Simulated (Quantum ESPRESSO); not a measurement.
Mg(AlC)2 (P-3m1) under strain

```yaml
crystal:
  lattice:
    - [3.39065, 0.00000, 0.00000]
    - [-1.69532, 2.93639, 0.00000]
    - [0.00000, 0.00000, 5.82372]
  atoms:
    - { symbol: Mg, position: [0.00000, 0.00000, 0.00000] }
    - { symbol: Al, position: [0.66667, 0.33333, 0.35001] }
    - { symbol: Al, position: [0.33333, 0.66667, 0.64999] }
    - { symbol: C, position: [0.33333, 0.66667, 0.27008] }
    - { symbol: C, position: [0.66667, 0.33333, 0.72992] }
```
The geometry is a computed Materials Project entry, not a measured one. It is Mg(AlC)2 in P-3m1; whether this form has been observed was not checked. Stability against distortions was not tested.

Isotropic strain: all lattice vectors are scaled together, so the volume changes by about three times as much; fractional positions kept.

Method: field gradients by a PBE PAW density (pw.x of a modified build of Quantum ESPRESSO, JTH datasets) with the all-electron reconstruction of Petrilli and co-workers, 20 Ha, k-mesh 8×8×4 through Γ. Values are those of the named site's first atom. Cores are frozen. Against all-electron runs on small test molecules, this scheme's |Vzz| missed by −7 % on Al, +9 % on C. Mg had no test against all-electron runs.

Unchanged cell: Vzz Al (a.u.) = 0.243, Vzz C (a.u.) = 0.100.

Q: How do these values move along the path (lattice scale factor: 0.98, 1.02)?

A: 
| lattice scale factor | Vzz Al (a.u.) | Vzz C (a.u.) |
|---|---|---|
| 0.98 | 0.261 | 0.107 |
| 1 | 0.243 | 0.100 |
| 1.02 | 0.227 | 0.093 |
